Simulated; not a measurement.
# Rb3ClO (Pm-3m), a vibration from a frozen displacement

Method: DFT PBE, scalar-relativistic, plane waves, PAW. The runs took a 420 eV cutoff, a Γ-centred 6×6×6 mesh and Gaussian smearing (0.05 eV). No spin polarisation. Energies are free energies at this smearing, counted from the undisturbed cell; pressure is positive in compression.

Reference structure (as given, not relaxed at this level; it stands at -0.1 GPa, and it needn't be the usual structure):

```
Rb Cl O
1.0
     5.53368    0.00000    0.00000
     0.00000    5.53368    0.00000
     0.00000    0.00000    5.53368
Rb Cl O
3 1 1
Direct
  0.00000 0.00000 0.50000
  0.00000 0.50000 0.00000
  0.50000 0.00000 0.00000
  0.50000 0.50000 0.50000
  0.00000 0.00000 0.00000
```

Every Cl atom is moved by x along the Cartesian unit vector (0.000, 1.000, 0.000); the cell and all other atoms stay fixed. The cell's volume is 169.45 Å³; the moved atoms weigh 35.450 u together and the others 272.402 u.

```
  x (Å)  ΔE (meV/cell) total force on the moved atoms along the move (eV/Å) pressure (GPa)
-0.1000           0.64                                                0.0129         -0.0997
-0.0500           0.16                                                0.0063         -0.1060
 0.0000           0.00                                                0.0000         -0.1081
 0.0750           0.36                                               -0.0095         -0.1034
```

**Question.** What frequency belongs to this motion?

**Answer.** The force constant is k = −dF/dx = 0.126 eV/Å², from the parabola through x = -0.0500, 0 and 0.0750. In every cell the moved atoms swing against the rest, so the mass is μ = m₁m₂/(m₁ + m₂) = 31.368 u, and ν̃ = 521.5 cm⁻¹ × √(|k|/μ) = 33 cm⁻¹. The pattern needn't be a normal mode: ν̃² is then a weighted mean of the squared nonzero frequencies at the zone centre of this cell, taken without macroscopic field, so it lies between the lowest and the highest of them.

**Question.** How far does the harmonic law reach?

**Answer.** At x = -0.100 Å, kx²/2 = 0.63 meV against the computed 0.64 meV (+0.6 %): the well is still close to harmonic there.

Time and hardware: 4 of the runs behind this (PBE single point; inputs of 5 atoms) needed 6.4 to 17 s of wall time each, on one thread (processor not recorded). Launch command: `dft run input.yaml --threads 1 --pin off --max-ram 1228MiB --backend cpu --events-out ev --progress --plain --runs-dir out`. The program was a development build.
